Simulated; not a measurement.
BeI2 (Ibam), relaxed with PBE (plane waves, PAW): a = 7.0140 Å, b = 12.6554 Å, c = 6.1283 Å, α = β = γ = 90.00°.

| Item | Value |
|---|---|
| gap (eV) | 4.20 |
| ΔH_f (eV/atom) | -0.58 |
| electron conductivity mass (mₑ) | 0.93 |

**Question.** The same phase is relaxed and computed with r²SCAN+D4 in the same code. What are the cell and these values now?

**Answer.** a = 6.094 Å, b = 11.465 Å, c = 6.039 Å, α = β = γ = 90.00°.

- gap (eV) = 4.32
- ΔH_f (eV/atom) = -0.66
- electron conductivity mass (mₑ) = 0.87

Relaxed far from the usual cell of the phase: BeI2, Ibam (Be on 4a, I on 8j) with PBE. Standing as an ambient phase not checked: BeI2, Ibam (Be on 4a, I on 8j). Weakly bound layers, chains or molecules computed without a dispersion correction, so cells and soft constants are ill determined: BeI2, Ibam (Be on 4a, I on 8j) with PBE. All cells were relaxed under the symmetry of their starts (and spin orders); stability against distortions was not tested throughout. Spin–orbit coupling is left out wherever it is not named.

Potentials: the later of the program's two PAW sets.

The program is a plane-wave DFT code.

Formation energies count from the lowest solids of the elements computed at the same level, not from gases.
